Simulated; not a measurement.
CsSbF$_{6}$:
```cif
data_CsF6Sb
_chemical_formula_sum 'Cs1 Sb1 F6'
_space_group_name_H-M_alt 'P 1'
_space_group_IT_number 1
_cell_length_a 5.28635
_cell_length_b 5.28635
_cell_length_c 5.28635
_cell_angle_alpha 96.296
_cell_angle_beta 96.296
_cell_angle_gamma 96.296
loop_
_space_group_symop_operation_xyz
  'x, y, z'
loop_
_atom_site_label
_atom_site_type_symbol
_atom_site_fract_x
_atom_site_fract_y
_atom_site_fract_z
_atom_site_occupancy
Cs1 Cs 0.50000 0.50000 0.50000 1
Sb1 Sb 0.00000 0.00000 0.00000 1
F1 F 0.69753 0.07749 0.81219 1
F2 F 0.30247 0.92251 0.18781 1
F3 F 0.81219 0.69753 0.07749 1
F4 F 0.18781 0.30247 0.92251 1
F5 F 0.07749 0.81219 0.69753 1
F6 F 0.92251 0.18781 0.30247 1
```

Relaxed with r²SCAN.

Q: Tabulate the valence density and the electron localisation function along the shortest Cs–F contact (3.12 Å), the unnamed program at the r²SCAN level (PAW).

A: 

| distance from Cs (Å) | density (e/Å³) | ELF |
|---|---|---|
| 0.31 | 0.38 | 0.05 |
| 0.47 | 0.81 | 0.39 |
| 0.62 | 1.11 | 0.74 |
| 0.78 | 1.11 | 0.87 |
| 0.94 | 0.86 | 0.90 |
| 1.09 | 0.56 | 0.88 |
| 1.25 | 0.32 | 0.80 |
| 1.40 | 0.17 | 0.53 |
| 1.56 | 0.10 | 0.13 |
| 1.72 | 0.07 | 0.03 |
| 1.87 | 0.08 | 0.03 |
| 2.03 | 0.14 | 0.20 |
| 2.19 | 0.29 | 0.55 |
| 2.34 | 0.69 | 0.75 |
| 2.50 | 1.71 | 0.82 |
| 2.65 | 4.23 | 0.81 |
| 2.81 | 8.41 | 0.73 |

The density is the valence pseudo-density with augmentation charge, so density and ELF within about 1 Å of a nucleus are not all-electron values.

Space group R-3. The first step of the workflow began from a Materials Project structure, measured or hypothetical; the Crystallography Open Database files this formula in space group No. 148, but the cells were not matched. Whether it is the stable phase at ambient conditions was not checked. The r²SCAN relaxation kept the symmetry of its start; whether a distortion lowers the energy is not shown. Scalar-relativistic: spin–orbit coupling is off unless named, which matters more the heavier the elements.

Potentials: the later of the program's two PAW sets.
